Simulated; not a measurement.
TiPt3:
```cif
data_Pt3Ti
_chemical_formula_sum 'Ti1 Pt3'
_space_group_name_H-M_alt 'P 1'
_space_group_IT_number 1
_cell_length_a 3.89940
_cell_length_b 3.89940
_cell_length_c 3.89940
_cell_angle_alpha 90.000
_cell_angle_beta 90.000
_cell_angle_gamma 90.000
loop_
_space_group_symop_operation_xyz
  'x, y, z'
loop_
_atom_site_label
_atom_site_type_symbol
_atom_site_fract_x
_atom_site_fract_y
_atom_site_fract_z
_atom_site_occupancy
Ti1 Ti 0.00000 0.00000 0.00000 1
Pt1 Pt 0.00000 0.50000 0.50000 1
Pt2 Pt 0.50000 0.00000 0.50000 1
Pt3 Pt 0.50000 0.50000 0.00000 1
```

Relaxed with PBEsol.

Problem. Decompose the optical modes at the zone centre into irreducible representations, and say which are infrared and Raman allowed.

Solution. Point group m-3m: Γ_opt = 2T1u + T2u. Infrared: T1u. Raman: none.

Problem. Assign frequencies (DFPT, the unnamed program at the PBEsol level (PAW)).

Solution. T2u 108, T1u 165, T1u 179 cm⁻¹.

Space group Pm-3m (Cu3Au type). The cell was relaxed with PBEsol under the symmetry of its start; of distortions, only those at the zone centre were tested. No spin polarisation was allowed. As this level gives no gap, phonon frequencies hold no LO–TO term and depend on the k-mesh and smearing (Fermi–Dirac, 0.1 eV here). Spin–orbit coupling is left out wherever it is not named.

Potentials: the later of the program's two PAW sets.
